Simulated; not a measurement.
An unnamed-code run. Input:

Unnamed-code input:
```yaml
crystal:
  lattice:
    - [4.5349515947, 0.0, 0.0]
    - [-2.2674757973, 3.9273832859, 0.0]
    - [0.0, 0.0, 3.5066165775]
  atoms:
    - { symbol: Sc, position: [0.0, 0.0, 0.0] }
    - { symbol: Be, position: [0.3333333333, 0.6666666667, 0.0] }
    - { symbol: Be, position: [0.6666666667, 0.3333333333, 0.0] }
    - { symbol: Be, position: [0.5, 0.0, 0.5] }
    - { symbol: Be, position: [0.5, 0.5, 0.5] }
    - { symbol: Be, position: [0.0, 0.5, 0.5] }
kpoints:
  mp_grid: { grid: [10, 10, 12] }
  band_path:
    path:
      - [[0.0, 0.0, 0.0], [0.5, 0.0, 0.0], [0.3333333333, 0.3333333333, 0.0], [0.0, 0.0, 0.0], [0.0, 0.0, 0.5], [0.5, 0.0, 0.5], [0.3333333333, 0.3333333333, 0.5], [0.0, 0.0, 0.5]]  # Γ-M-K-Γ-A-L-H-A
      - [[0.5, 0.0, 0.5], [0.5, 0.0, 0.0]]  # L-M
      - [[0.3333333333, 0.3333333333, 0.5], [0.3333333333, 0.3333333333, 0.0]]  # H-K
    npoints: 12
hamiltonian:
  xc: r2scan
  pseudopotentials: { kind: paw }
scf:
  n_extra_bands: 12
  convergence: { dr2_threshold: 0.0000000001 }
  occupations: { method: gaussian, width: 0.1 }
checkpoint: { write: metal.run }
output:
  forces: true
  stress: true
  eigenvalues: true
  cutoff_correction: 700 eV
  dos:
    e_range: [-15.0, 12.0]
    de: 0.05
    nscf_kmesh: { grid: [16, 16, 18] }
    projected: { site_lists: { cell: [Be, Sc] } }
```

Output (shortened):

```
Pseudopotentials: kind: paw
Pseudopotential: Sc, paw, valence charge 11
Pseudopotential: Be, paw, valence charge 2
Functional definition: r2SCAN
Crystal: 6 atoms, lattice volume = 62.455 Å³
Basis set: ecut = 500 eV, 1615 PW (Γ), exchange–correlation on 144×144×108 points (64 copies of the dense FFT grid, shifted against one another)
Bands: 23, of which v1, the nominal top of the filled ones, is band 11 counted from 1 (10 counted from 0)
Symmetry: 24 space group operations
Space group: P6/mmm (ITA 191), of the structure as read, at distance tolerance 4.0e-5 Å
k-points: 98 of 1200
PAW frozen core: Sc, regenerated for the run's functional
PAW frozen core: Be, regenerated for the run's functional
Initial wavefunctions: pseudopotential atomic-orbital guess
Eigensolver: davidson
Functional: x = r2scan, c = r2scan; τ floored in thin density (d = 2e-4 eV/Å³)
SCF iter   1: F=—  HF=-2608.503049 eV  |F-HF|=—  |Δ(HF+E_count)|=         —  Δρ=8.41e-3  dr2=6.14e-2  dr2_τ=1.36e-1  ethr=1.77e-3  ⟨swp⟩=5.6  Hψ=11264  notcnv=0  defer=89
all-band conjugate gradients solve this SCF's bands
preconditioner: auto → none
SCF iter   2: F=—  HF=-2608.541658 eV  |F-HF|=—  |Δ(HF+E_count)|=   3.86e-2  Δρ=3.61e-3  dr2=8.75e-3  dr2_τ=4.80e-4  ethr=2.93e-4  ⟨swp⟩=2.0  Hψ=4323  notcnv=0  defer=577
SCF iter   3: F=—  HF=-2608.541892 eV  |F-HF|=—  |Δ(HF+E_count)|=   2.34e-4  Δρ=8.88e-4  dr2=3.53e-4  dr2_τ=3.17e-5  ethr=4.17e-5  ⟨swp⟩=2.6  Hψ=2627  notcnv=0  defer=577
SCF iter   4: F=—  HF=-2608.542125 eV  |F-HF|=—  |Δ(HF+E_count)|=   2.33e-4  Δρ=2.58e-4  dr2=7.19e-5  dr2_τ=2.27e-6  ethr=1.68e-6  ⟨swp⟩=2.3  Hψ=2478  notcnv=0  defer=577
SCF iter   5: F=—  HF=-2608.542120 eV  |F-HF|=—  |Δ(HF+E_count)|=   4.31e-6  Δρ=9.79e-5  dr2=3.66e-6  dr2_τ=1.28e-7  ethr=3.42e-7  ⟨swp⟩=2.4  Hψ=2310  notcnv=0  defer=577
SCF iter   6: F=—  HF=-2608.542127 eV  |F-HF|=—  |Δ(HF+E_count)|=   7.21e-6  Δρ=3.04e-5  dr2=8.55e-7  dr2_τ=2.19e-8  ethr=1.74e-8  ⟨swp⟩=2.0  Hψ=2602  notcnv=0  defer=577
SCF iter   7: F=—  HF=-2608.542127 eV  |F-HF|=—  |Δ(HF+E_count)|=   2.06e-7  Δρ=1.48e-5  dr2=1.13e-7  dr2_τ=2.39e-9  ethr=4.07e-9  ⟨swp⟩=1.9  Hψ=2130  notcnv=0  defer=577
SCF iter   8: F=—  HF=-2608.542127 eV  |F-HF|=—  |Δ(HF+E_count)|=   1.06e-8  Δρ=7.12e-7  dr2=2.45e-10  dr2_τ=3.24e-11  ethr=5.37e-10  ⟨swp⟩=2.5  Hψ=2454  notcnv=0  defer=577
SCF iter   9: F=-2608.542127 eV  HF=-2608.542127 eV  |F-HF|=9.09e-12  |Δ(HF+E_count)|=  2.40e-10  Δρ=2.22e-7  dr2=2.67e-11  dr2_τ=9.09e-13  ethr=1.00e-12  ⟨swp⟩=8.8  Hψ=9565  notcnv=0
SCF 1 converged in 9 iterations: F = -2608.542127 eV  dr2 = 2.67e-11
NSCF: frozen V_eff on 111 k-points
NSCF: frozen V_eff on 300 k-points
SCF converged after 9 iterations
Free energy (F): -2608.542127 eV
Harris-Foulkes:  -2608.542127 eV  (|F-HF|=9.09e-12)
Internal energy: -2608.532189 eV  (E = F + TS)
E sigma→0 (E₀):  -2608.537158 eV
Entropy (-TS):   -0.009938 eV (-1.656 meV/atom)
Estimated correction to a cutoff of 700 eV: -0.003831 eV
Fermi energy:    8.085139 eV
--- Per-component energies (eV) ---
  E_band       = -150.157750
  E_kinetic    = 363.414018
  E_local      = -942.153870  (includes V_loc(G=0)·N_el)
  E_nonlocal   = 102.479265
  E_hartree    = 346.649451
  E_xc         = -194.959872
  E_vxc        = -252.727806  (∫ρ·V_xc dr)
  E_paw        = -1268.498043  (= ΣΔE_a)
  E_vpaw       = -127.912597  (= ΣTr[D̂ρ^β])
  E_aug_tail   = 0.000003  (compensation charges beyond the density's cutoff)
  E_vtau       = 13.444249  (kinetic-family band-sum trace: ∫τ·v_τ [+ j·A + Jᵃ·Aᵃ] dr)
  E_ewald      = -1015.164514
  E_core_change = -0.298627  (= ΣΔE_core)
  E_smearing   = -0.009938  (= −TS)
  E_closure    = 0.000000  (closes the sum)
  Σ components = -2608.542127   (vs F -2608.542127, Δ=0.00e0)
  [band-id]    e_kinetic+e_local+e_nonlocal+2·e_hartree+e_vxc+e_vpaw+e_augmentation_tail+e_vtau = -150.157836   (vs E_band -150.157750, Δ=-8.64e-5)
--- Forces (eV/Å), atoms counted from 1 ---
  atom   1  Sc     0.00000000     0.00000000     0.00000000
  atom   2  Be     0.00000000     0.00000000     0.00000000
  atom   3  Be     0.00000000     0.00000000     0.00000000
  atom   4  Be     0.00000000     0.00000000     0.00000000
  atom   5  Be     0.00000000     0.00000000     0.00000000
  atom   6  Be     0.00000000     0.00000000     0.00000000
  max |Σ_I F_I| component: 1.45e-18 eV/Å
--- Stress (GPa, compression-positive) ---
       -0.124004       0.000000       0.000000
        0.000000      -0.124004       0.000000
        0.000000       0.000000       0.228609
  P = ⅓ Tr σ = -0.0065 GPa (-0.065 kbar)
  The stress holds the Pulay correction. Without it, at fixed plane waves, as pw.x and ABINIT print it: P = -0.0426 GPa
  The stress includes an estimate of the error left by incomplete SCF convergence (largest component 0.0001 GPa).
--- Band table (eV; the first three rows and the last of 98) ---
  k-point 0: bands = ["-42.8324", "-20.5351", "-20.5351", "-20.4118", "-1.4518", "4.6865", "5.3388", "5.3388", "6.6289", "7.3095", "7.3095", "8.1615", "11.0535", "11.0535", "13.6931", "13.9996", "13.9996", "14.0904", "15.1952", "15.1952", "16.6664", "18.1727", "18.1727"]
  k-point 1: bands = ["-42.8318", "-20.5341", "-20.5341", "-20.4194", "-1.3788", "4.7059", "5.3689", "5.3689", "6.0661", "7.2918", "7.2918", "8.5971", "11.0967", "11.0967", "13.8523", "13.9715", "13.9715", "14.0181", "14.9160", "14.9160", "16.6660", "17.9467", "17.9467"]
  k-point 2: bands = ["-42.8302", "-20.5315", "-20.5315", "-20.4404", "-1.1611", "4.7603", "5.0421", "5.4543", "5.4543", "7.2424", "7.2424", "9.3274", "11.2297", "11.2297", "13.2996", "13.7969", "13.7969", "14.3975", "14.3975", "14.7611", "16.7802", "17.3396", "17.3396"]
  k-point 97: bands = ["-42.8234", "-20.5333", "-20.5306", "-20.5234", "2.3151", "2.7967", "3.2291", "3.7162", "5.2740", "5.6535", "8.8282", "9.8220", "9.9590", "10.1462", "12.5779", "14.6220", "14.7317", "15.8306", "15.9507", "17.1590", "17.4680", "17.9439", "18.7223"]
  band table: 23 of 23 bands, residual norms ≤ 1.0e-3 eV
```

Cost: very roughly 40 core-seconds on shared cores.

The workflow started from a Materials Project entry (that database holds measured and hypothetical structures alike); the Crystallography Open Database copy checked does not list it. Its standing as an ambient phase is unchecked. The cell keeps a stress of up to 0.2 GPa. Symmetry was held in the r²SCAN relaxation; whether a distortion lowers the energy is not shown. No spin polarisation was allowed. Axis ratios of metals converge slowly with the k-mesh, so a and c are less sure than the volume.

Potentials: the later of the program's two PAW sets.

The unnamed code is a plane-wave DFT program.
